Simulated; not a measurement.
LiNbO₃:
```
CELL_PARAMETERS angstrom
      2.59127     1.49607     4.54937
     -2.59127     1.49607     4.54937
      0.00000    -2.99214     4.54937
ATOMIC_POSITIONS crystal
  Li 0.75000 0.75000 0.75000
  Li 0.25000 0.25000 0.25000
  Nb 0.00000 0.00000 0.00000
  Nb 0.50000 0.50000 0.50000
  O  0.62958 0.87042 0.25000
  O  0.37042 0.12958 0.75000
  O  0.25000 0.62958 0.87042
  O  0.75000 0.37042 0.12958
  O  0.87042 0.25000 0.62958
  O  0.12958 0.75000 0.37042
```

Relaxed with PBEsol. Special points in fractions of this cell's reciprocal vectors: Γ (0.000, 0.000, 0.000); T (0.500, 0.500, 0.500); H2 (0.761, 0.239, 0.500); H0 (0.500, -0.239, 0.239); L (0.500, 0.000, 0.000); S0 (0.369, -0.369, 0.000); S2 (0.631, 0.000, 0.369); F (0.500, 0.000, 0.500).

List the band energies nearest the valence-band maximum at these points for PBEsol with spin–orbit coupling (plane waves, PAW).

In eV from the valence-band maximum; about four levels below and three above (degenerate sets whole), none deeper than 8.9 eV; points with the same levels are listed once.

| k | below | above |
|---|---|---|
| Γ | -0.21 -0.21 -0.05 -0.05 | 2.57 2.57 2.62 2.62 |
| T | -0.31 -0.31 -0.31 -0.31 | 4.23 4.23 4.23 4.23 |
| H2 | -0.36 -0.36 -0.36 -0.36 | 3.52 3.52 3.56 3.56 |
| L | -0.24 -0.24 -0.24 -0.24 | 4.18 4.18 4.18 4.18 |
| S0 | -0.42 -0.42 -0.19 -0.19 | 3.13 3.13 3.77 3.77 |
| F | -0.29 -0.29 -0.29 -0.29 | 2.55 2.55 3.67 3.67 |

Space group R-3c. The first step of the workflow began from a Materials Project structure, measured or hypothetical; the Crystallography Open Database files this formula in space group No. 167, but the cells were not matched. It is not the phase usual at ambient conditions (space group No. 161). The PBEsol relaxation kept the symmetry of its start; whether a distortion lowers the energy is not shown. No spin polarisation was allowed.

Potentials: the earlier of the program's two PAW sets. The files were generated under PBE; for other functionals the program regenerates the frozen cores, and for LDA and PBEsol the local potential too.
